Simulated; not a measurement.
Here is the system:

Mo$_{2}$N:
```cif
data_Mo8N4
_chemical_formula_sum 'Mo8 N4'
_space_group_name_H-M_alt 'I41/amd :1'
_space_group_IT_number 141
_space_group_name_Hall 'I 4bw 2bw -1bw'
_cell_length_a 4.25410
_cell_length_b 4.25410
_cell_length_c 7.92774
_cell_angle_alpha 90.000
_cell_angle_beta 90.000
_cell_angle_gamma 90.000
loop_
_atom_site_label
_atom_site_type_symbol
_atom_site_symmetry_multiplicity
_atom_site_Wyckoff_symbol
_atom_site_fract_x
_atom_site_fract_y
_atom_site_fract_z
_atom_site_occupancy
Mo1 Mo 8 e 0.00000 0.00000 0.23644 1
N1 N 4 b 0.00000 0.00000 0.50000 1
```
(The calculation used a cell of 6 atoms; values per cell refer to that cell.)

This is the r²SCAN-relaxed structure.

Q: All from the unnamed program at the r²SCAN level (PAW), unless another level is named. Estimate the electronic character.

A: metallic (no gap).

Q: Predict the density of states at the Fermi level.

A: 0.69 states/eV per atom (mean over ±0.08 eV).

Q: Give the formation energy from the elements (no fitted shifts).

A: -0.32 eV/atom.

Space group I4_1/amd (anti-anatase). The workflow started from a Materials Project entry (that database holds measured and hypothetical structures alike); the Crystallography Open Database files this formula in space group No. 141, but the cells were not matched. Whether it is the stable phase at ambient conditions was not checked. The cell was relaxed with r²SCAN under the symmetry of its start; its stability against distortions is not shown here. The run is not spin-polarised. The references are the lowest solids computed at this level, not always the standard phases (solids in place of the gases). Spin–orbit coupling is left out wherever it is not named.

Potentials: the later of the program's two PAW sets.
